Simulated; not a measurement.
Ga in space group P2_1/m (No. 11; Ga on 2e) at seven volumes, LDA in a plane-wave PAW code, shape and atoms relaxed at each. One row is withheld.

```json
[
 {"V (Å³/atom)": "15.740", "P (GPa)": "8.00"},
 {"V (Å³/atom)": "16.259", "P (GPa)": "4.80"},
 {"V (Å³/atom)": "16.778", "P (GPa)": "2.15"},
 {"V (Å³/atom)": "17.297", "P (GPa)": "0.00"},
 {"V (Å³/atom)": "17.815", "P (GPa)": "-1.77"},
 {"V (Å³/atom)": "18.334", "P (GPa)": "?"},
 {"V (Å³/atom)": "18.853", "P (GPa)": "-4.52"}
]
```

**Question.** Fit the shown pressures and predict the withheld one.

**Answer.** Third-order Birch–Murnaghan: P = (3/2)B₀(x^(7/2) − x^(5/2))[1 + (3/4)(B′ − 4)(x − 1)] with x = (V₀/V)^(2/3). Least squares on the six rows gives V₀ = 17.296 Å³/atom, B₀ = 65.86 GPa, B′ = 5.35. At V = 18.334, x = 0.9619 and P = -3.28 GPa. The run itself gave -3.28 GPa.

The workflow started from a Materials Project entry (that database holds measured and hypothetical structures alike); the Crystallography Open Database files this formula in space group No. 63, but the cells were not matched. It is not the phase usual at ambient conditions (space group No. 64). The cell lies within 0.08 Å of space group Cmcm, so the lower symmetry may be a remainder of the relaxation. The LDA relaxation kept the symmetry of its start; its stability against distortions is not shown here.

Potentials: the earlier of the program's two PAW sets. The files were generated under PBE; for other functionals the program regenerates the frozen cores, and for LDA and PBEsol the local potential too.
